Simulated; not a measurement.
Input:

Bi2Te3:
```
CELL_PARAMETERS angstrom
      4.40859     0.00000     0.00000
     -2.20430     3.81795     0.00000
      0.00000     0.00000    11.01582
ATOMIC_POSITIONS crystal
  Bi 0.33333 0.66667 0.18678
  Bi 0.66667 0.33333 0.81322
  Te 0.00000 0.00000 0.00000
  Te 0.33333 0.66667 0.65782
  Te 0.66667 0.33333 0.34218
```

This is the r²SCAN-relaxed structure.

### Question
All from r²SCAN in a plane-wave PAW code, unless another level is named. Give the Bader charges.

### Answer
Bi +0.80, Te -0.69 to -0.45 e.

Space group P-3m1 (La2O3 or Ni2Al3 type). A made-up cell: these elements were put on the sites of a structure type; neither database checked (COD, Materials Project) lists it. It is not the phase usual at ambient conditions (space group No. 166). The r²SCAN relaxation kept the symmetry of its start; whether a distortion lowers the energy is not shown. Spin–orbit coupling is left out wherever it is not named.

Potentials: the earlier of the program's two PAW sets. The files were generated under PBE; for other functionals the program regenerates the frozen cores, and for LDA and PBEsol the local potential too.
